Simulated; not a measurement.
TiPbO$_{3}$ (cubic perovskite)

```
CELL_PARAMETERS angstrom
      3.91924     0.00000     0.00000
      0.00000     3.91924     0.00000
      0.00000     0.00000     3.91924
ATOMIC_POSITIONS crystal
  Pb 0.00000 0.00000 0.00000
  Ti 0.50000 0.50000 0.50000
  O  0.00000 0.50000 0.50000
  O  0.50000 0.50000 0.00000
  O  0.50000 0.00000 0.50000
```

Scan: atom 5 (O, nearest neighbour Ti at 1.960 Å; its periodic images, 3.9 Å or more away, move with it) is displaced along Cartesian x, direction (1.000, 0.000, 0.000) in Cartesian axes, by s. The other atoms stay.

Method: PBEsol (plane waves to 420 eV, PAW, scalar-relativistic). k mesh 7×7×7 (Γ-centred), Fermi-Dirac smearing 0.05 eV. The energy includes the smearing's −TS. Spin-orbit coupling is left out, though Pb is heavy. This is a high-temperature form of TiPbO3. TiPbO3 is run without spin polarisation. TiPbO3 was relaxed with its symmetry unable to fall. ΔE is measured from the undisplaced structure.

```
s (Å)   ΔE (meV/cell)
------  -------------
-0.590            695
-0.472            419
-0.354            222
-0.236             94
-0.118             23
0.000               0
0.118              23
0.236              94
0.354             222
0.472             419
0.590             695
```

Q: What force constant k = d²E/ds² at s = 0 does the table give?

A: 3.2 eV/Å². It is the second difference of the nearest points, corrected with the next pair.

Q: With k = 3.20 eV/Å² from the forces, is the well harmonic out to s = 0.590 Å?

A: ½ks² = 557 meV/cell against the computed 695 meV/cell, so the well is stiffer than harmonic there.

(A displaced cell: forces are minus the slopes of the energy, force constants its curvatures, and phonons follow from these.)
